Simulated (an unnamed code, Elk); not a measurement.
# Core holes on Pt in ZnPt

```yaml
crystal:
  lattice:
    - [0.00000, 2.86400, 3.51000]
    - [2.86400, 0.00000, 3.51000]
    - [2.86400, 2.86400, 0.00000]
  atoms:
    - { symbol: Zn, position: [0.25000, 0.25000, 0.25000] }
    - { symbol: Zn, position: [0.75000, 0.75000, 0.75000] }
    - { symbol: Pt, position: [0.00000, 0.00000, 0.00000] }
    - { symbol: Pt, position: [0.50000, 0.50000, 0.50000] }
```

The cell is entry 1522602 of the Crystallography Open Database, unrelaxed.

Computed with Elk 11.2.3 (with local patches); functional LDA, scalar-relativistic. Settings: a Γ-centred 7×7×7 k mesh, Fermi–Dirac smearing of 0.082 eV, R·Kmax = 7, lmax = 8, sphere radii Zn 2.20, Pt 2.57 bohr, no spin polarisation. Methods: all-electron APW+lo with Dirac cores.

Spin–orbit coupling is left out of the bands (the Dirac cores keep it), which matters for the heavy atoms. Elk's basis wasn't converged run by run.

Part or all of an electron is taken from a core state of atom 3 (Pt) and put into the lowest empty bands, so the cell stays neutral. The hole repeats at 4.1 Å and is shared by both spins, which makes its energy higher than that of a spin-polarised hole, most of all for deep s shells.

PAW puts the pressure of this cell at -10.98 GPa.

| hole | ground-state level below the Fermi level (eV) | ΔE per electron (eV) | level below the new Fermi level (eV) | valence charge drawn into the sphere (e) |
| --- | --- | --- | --- | --- |
| 0.50 in 4f7/2 | 65.40 | 68.48 | 71.71 | 0.499 |
| 1.00 in 4f7/2 | 65.40 | 71.61 | 77.86 | 0.969 |
| 1.00 in 4f5/2 | 68.87 | ? | ? | 0.970 |

Q: What belongs in the row "1.00 in 4f5/2", column "level below the new Fermi level (eV)"?

A: 81.55.

Q: What belongs in the row "1.00 in 4f5/2", column "ΔE per electron (eV)"?

A: 75.19.

Q: Which two entries should agree by Slater's transition-state argument, and do they?

A: The level at half a hole and the energy of the whole hole: 71.71 against 71.61 eV, a difference of 0.10 eV. The whole hole costs 6.2 eV more than the depth of the ground-state level.

Q: What spin–orbit splitting do the two whole holes give?

A: 3.58 eV, against 3.46 eV between the ground-state levels.

Q: What does the unnamed code give on PAW files with a hole dataset, in the same cell and mesh (cutoff 420 eV, files made under PBE, valence without spin)?

A: 4f 72.57 eV. For p, d and f shells these are weighted means of the spin–orbit lines, which lie above the line of higher j. The two programs treat the hole's spin and the core's relativity in different ways, so their absolute values needn't agree.

Wall times with 4 atoms in the input: unnamed code, 12 s, on one thread of Intel Xeon Platinum 8375C (Ice Lake). Time covers all that its run computed. The hosts were shared with other jobs. The unnamed code was a development build.
